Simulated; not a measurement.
Au:
```yaml
crystal:
  lattice:
    - [0.00000, 2.04082, 2.04082]
    - [2.04082, 0.00000, 2.04082]
    - [2.04082, 2.04082, 0.00000]
  atoms:
    - { symbol: Au, position: [0.00000, 0.00000, 0.00000] }
```

Relaxed with PBEsol. Special points in fractions of this cell's reciprocal vectors: Γ (0.000, 0.000, 0.000); X (0.500, 0.000, 0.500); U (0.625, 0.250, 0.625); K (0.375, 0.375, 0.750); L (0.500, 0.500, 0.500); W (0.500, 0.250, 0.750).

Q: List the band energies nearest the Fermi level at these points for DFT-PBEsol with PAW potentials.

A: In eV from the Fermi level; about four levels below and three above (degenerate sets whole), none deeper than 8.9 eV; … stands for higher levels left out; points with the same levels are listed once.

```
k                          below   above
-  -----------------------------  ------
Γ  -4.82 -4.82 -4.82 -3.28 -3.28       …
X        -6.91 -2.11 -1.74 -1.74  0.81 …
U        -5.99 -3.97 -2.99 -2.20  3.68 …
L  -4.86 -4.86 -2.07 -2.07 -1.18       …
W        -5.30 -5.30 -3.44 -1.74  4.57 …
```

Space group Fm-3m (fcc (Cu type)). The cell was relaxed with PBEsol under the symmetry of its start. Scalar-relativistic: spin–orbit coupling is off unless named, which matters more the heavier the elements.

Potentials: the earlier of the program's two PAW sets. The files were generated under PBE; for other functionals the program regenerates the frozen cores, and for LDA and PBEsol the local potential too.
